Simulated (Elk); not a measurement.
An Elk run on CeHg with settings drawn from a wide range, so not all are converged; totals and levels move with the basis, and no second program has checked them. Method: Elk 11.2.3 with local patches, DFT, AM05, all-electron APW+lo, Dirac cores, scalar-relativistic bands with second-variational spin-orbit coupling. Elk's input is in atomic units.

Command: `OMP_NUM_THREADS=1 elk` The run took 0.02 s on 1 thread of Arm Neoverse N1 (shared host), peak memory 0.04 GiB.

```
tasks
  0
  110
  115
  15

xctype
  30

rgkmax
  7

gmaxvr
  12

lmaxapw
  9

lmaxo
  7

lmaxi
  3

nrmtscf
  2.5

nempty
  4

epspot
  1e-07

epsengy
  1e-05

maxscl
  60

swidth
  0.0005

stype
  3

lradstp
  4

mixtype
  3

hmaxvr
  4

nxlo
  1

reducebf
  0.5

spinpol
  .true.

cmagz
  .true.

tforce
  .false.

spinorb
  .true.

spincore
  .true.

sppath
  './'

avec
  7.35494774695 0.00000000000 0.00000000000
  0.00000000000 7.35494774695 0.00000000000
  0.00000000000 0.00000000000 7.35494774695

atoms
  2
  'Ce.in'
  1
  0.000000000000 0.000000000000 0.000000000000   0.000 0.000 -0.200
  'Hg.in'
  1
  0.500000000000 0.500000000000 0.500000000000   0.000 0.000 0.000

ngridk
  9 9 9
```

Muffin-tin radii in the species files: Ce 2.80, Hg 2.80 bohr.

The cell is the one relaxed in the Materials Project (mp-702), not relaxed further here; entries there can be hypothetical. The listed cell was then made from it by scaling, straining or moving an atom.

Task: What does the run give?

Result: It refused before any iteration.
```
Error(init0): requested spin-polarised run with spin-unpolarised
 exchange-correlation functional
```
